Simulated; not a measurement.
# Two inputs for CdS with Cl replacing S

Cell: a supercell of CdS (zinc blende type, F-43m) built from a structure deposited in the COD, with all atoms left at the host's positions.

```cif
data_Cd27S26Cl
_symmetry_space_group_name_H-M 'F-43m'
_symmetry_Int_Tables_number 216
_cell_length_a 17.4990
_cell_length_b 17.4990
_cell_length_c 17.4990
_cell_angle_alpha 90.000
_cell_angle_beta 90.000
_cell_angle_gamma 90.000
loop_
_atom_site_label
_atom_site_type_symbol
_atom_site_symmetry_multiplicity
_atom_site_Wyckoff_symbol
_atom_site_fract_x
_atom_site_fract_y
_atom_site_fract_z
Cd1 Cd 16 e 0.4167 0.0833 0.4167
Cd3 Cd 24 g 0.7500 0.0833 0.7500
Cd5 Cd 48 h 0.7500 0.9167 0.5833
Cd14 Cd 4 d 0.7500 0.7500 0.7500
Cd18 Cd 16 e 0.0833 0.5833 0.9167
Cl Cl 4 a 0.5000 0.0000 0.5000
S29 S 48 h 0.6667 0.0000 0.6667
S32 S 16 e 0.8333 0.8333 0.6667
S36 S 16 e 0.1667 0.6667 0.8333
S42 S 24 f 0.0000 0.6667 0.0000
```

One atom of each set is listed; the run and its k-mesh use a cell of 54 atoms with edges of 12.37, 12.37, 12.37 Å.

Reference run. Method: Kohn–Sham DFT, PBE, plane waves and PAW, scalar-relativistic, 420 eV cutoff, Γ-centred 2×2×2 k-points, Fermi–Dirac smearing 0.01 eV, cell charge +1.

Problem. The input is changed as follows: `hamiltonian.xc`: pbe → rpbe; `scf.mixing.preconditioner`: not typed → resta. What happens to V_zz (10²¹ V/m²) and η?

Solution. 

```
site  V_zz reference  η reference  V_zz changed  η changed
 Cd1            9.89         0.00         10.03       0.00
 Cd3           -0.92         0.24         -0.92       0.24
 Cd5            0.56         0.93          0.57       0.91
Cd18           0.096         0.00         0.098       0.00
  Cl            0.00            –          0.00          –
 S29            1.98         0.10          1.95       0.10
 S32           -0.37         0.00         -0.36       0.00
 S36           -0.43         0.00         -0.43       0.00
 S42           -0.19         0.19         -0.19       0.16
```

The largest change of V_zz is on Cd1, from 9.89 to 10.03. In per cent, |V_zz| changes by 0 to +3 on Cd, -1 on S (all sites that start above 0.5). Other sites without a gradient aren't listed. SCF iterations: 8 and 8.

On the reference run: The defect repeats with the cell of 54 atoms, so it feels its images: sites between two images don't show the values beside a lone defect, and zeros or small values of η there can come from the images' arrangement. A uniform background compensates the cell's charge. Without spin–orbit coupling (the program notes it for Cd) the gradients can shift by some per cent, and by up to a factor of two, as the program warns. The neighbours have not yet relaxed around the defect (largest force 1.3 eV/Å), so a real crystal will differ.

Timing: of two timed runs behind this (inputs of 54 atoms), the shorter took 62 s of wall time and the longer 72 s, on 4 threads of Arm Neoverse V2. Launch command: `dft run input.yaml --threads 4 --pin off --max-ram 8192MiB --backend cpu --events-out ev --progress --plain --runs-dir out`. The machines were shared with other jobs. The program was a development build.
